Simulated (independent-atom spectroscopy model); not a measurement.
## Ion backscattering of CuAg₁₀Pb₃O₁₂

Material: CuAg₁₀Pb₃O₁₂, density 8.311 g/cm³ (from a DFT-relaxed cell). Simulated ion backscattering from a thin film (Rutherford cross sections with L'Ecuyer screening, mean atomic weights, no energy loss or resonances); ideal resolution, and atoms about as light as the ion give no peak.

Conditions: 2.3 MeV ⁴He ions, scattering angle 160°.

```
energy (keV)  assignment  relative intensity  kinematic factor  cross section (b/sr)
         853           O                 3.1            0.3708                0.0590
        1801          Cu                 3.8            0.7830                 0.866
        1992          Ag               100.0            0.8659                  2.28
        2134          Pb                90.8            0.9278                  6.89
```

Question: How do the shares of the listed intensity compare with the atomic fractions?

Answer: Ag: 50.6 % of the intensity, 38.5 % of the atoms; Pb: 45.9 % of the intensity, 11.5 % of the atoms; Cu: 1.9 % of the intensity, 3.8 % of the atoms; O: 1.6 % of the intensity, 46.2 % of the atoms. The Rutherford cross section grows roughly as Z².
